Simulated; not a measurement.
Relaxed TiPbO₃ (tetragonal-perovskite type, space group P4mm):

```
TiPbO3
1.0
    3.83905     0.00000     0.00000
    0.00000     3.83905     0.00000
    0.00000     0.00000     4.78148
Ti Pb O
1 1 3
Direct
  0.50000   0.50000   0.48107
  0.00000   0.00000   0.04008
  0.50000   0.50000   0.84497
  0.50000   0.00000   0.36994
  0.00000   0.50000   0.36994
```

Scan: atom 5 (O, nearest neighbour Ti at 1.992 Å; its periodic images, 3.8 Å or more away, move with it) is displaced along Cartesian z, direction (0.000, 0.000, 1.000) in Cartesian axes, by s. The other atoms stay.

These are PBE (plane waves to 420 eV, PAW, scalar-relativistic) values and carry that method's errors. k mesh 7×7×6 (Γ-centred), Fermi-Dirac smearing 0.05 eV. The energy includes the smearing's −TS. Spin-orbit coupling is left out, though Pb is heavy. TiPbO3 is run without spin polarisation. TiPbO3 was relaxed with its symmetry unable to fall. ΔE is measured from the undisplaced structure.

```csv
s (Å),ΔE (meV/cell)
-0.200,125.3
-0.160,78.4
-0.120,withheld
-0.080,18.7
-0.040,4.5
0.000,0.0
0.040,4.4
0.080,17.2
0.120,37.8
0.160,65.7
0.200,100.3
```

Fit a polynomial form (powers 2, 3, 4) to the given rows and predict ΔE at s = -0.120.

Least squares on the 10 given rows: ΔE = (2804)·s² + (-1559)·s³ + (388.8)·s⁴, in meV/cell with s in Å; root-mean-square residual 0.04 meV/cell. At -0.120 the fit gives 43.2 meV/cell; the calculation gives 43.1 meV/cell, so the interpolation is off by 0.1 (+0.2 %). The quadratic term alone would give 40.4 meV/cell.

(For displaced atoms, the force is minus the slope of the energy, and its curvature is a force constant, which sets phonon frequencies.)
